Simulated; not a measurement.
# SiGe: ideal shear of a crystal plane

Method: DFT PBEsol, scalar-relativistic, plane waves, PAW. Cutoff 420 eV, Γ-centred 10×10×3 k-points, Gaussian smearing of 0.03 eV. No spin polarisation. Energies are free energies at this smearing, counted from the undisturbed cell; pressure is positive in compression.

The starting cell (as given, not relaxed at this level; it stands at -0.3 GPa, and it needn't be the usual structure):

```
Si Ge
1.0
    -1.95223   -3.38135    0.00000
     1.95223   -3.38135    0.00000
     0.00000    0.00000   12.90157
Si Ge
4 4
Direct
  0.33333 0.33333 0.09355
  0.33333 0.33333 0.59355
  0.66667 0.66667 0.84355
  0.66667 0.66667 0.34355
  0.33333 0.33333 0.90645
  0.33333 0.33333 0.40645
  0.66667 0.66667 0.65645
  0.66667 0.66667 0.15645
```

The cut lies on the cell's a–b face, a (0 0 1) plane (indices in the standard cell, whose axes needn't be the Cartesian ones shown) of area 13.20 Å², between layers 2.41 Å apart. Vector c is tilted by f times 1·a + 0·b (length 3.904 Å) with the atoms' Cartesian places fixed: one unrelaxed fault a cell. The traction is dγ/du, the slope of γ against the slip u in Å. Some rows repeat others by symmetry and weren't run.

| f | γ (mJ/m²) | traction (GPa) |
| --- | --- | --- |
| 0.0000 | 0 | 0.0 |
| 0.1000 | 77 | 4.1 |
| 0.2000 | 331 | 9.0 |
| 0.3000 | 767 | 12.8 |
| 0.4000 | 1264 | 11.2 |
| 0.5000 | 1513 | -0.1 |
| 0.6000 | 1264 | -11.2 |
| 0.7000 | 767 | -12.8 |
| 0.8000 | 331 | -9.0 |
| 0.9000 | 77 | -4.1 |

Question: Read off the first barrier and the stress needed to climb it, and compare with Frenkel's sinusoid.

Answer: The first sampled maximum lies at f = 0.500, a slip of 1.95 Å, with γ ≈ 1513 mJ/m², which stands in for the unstable fault energy γ_us, and the steepest sampled slope before it is 12.8 GPa. A sinusoid γ = γ_us sin²(πu/λ) with its maximum there has λ = 3.90 Å and a largest slope πγ_us/λ = 12.2 GPa (1 mJ/m² per Å = 0.01 GPa). The stand-in is too high: the stress and forces give a traction of 0.9 GPa across the line at this point, so it is no saddle, and slip that bends off the line crosses lower.

Question: Is there a metastable fault on this line?

Answer: Apart from points where γ returns to about zero, no local minimum shows among the samples, so at this sampling the line offers no fault for a dislocation to split on; a fault can still lie off the line.

The cut is rigid; relaxing the faces lowers these energies and usually the stresses.

The gap closes along the scan, which can put kinks into the curve.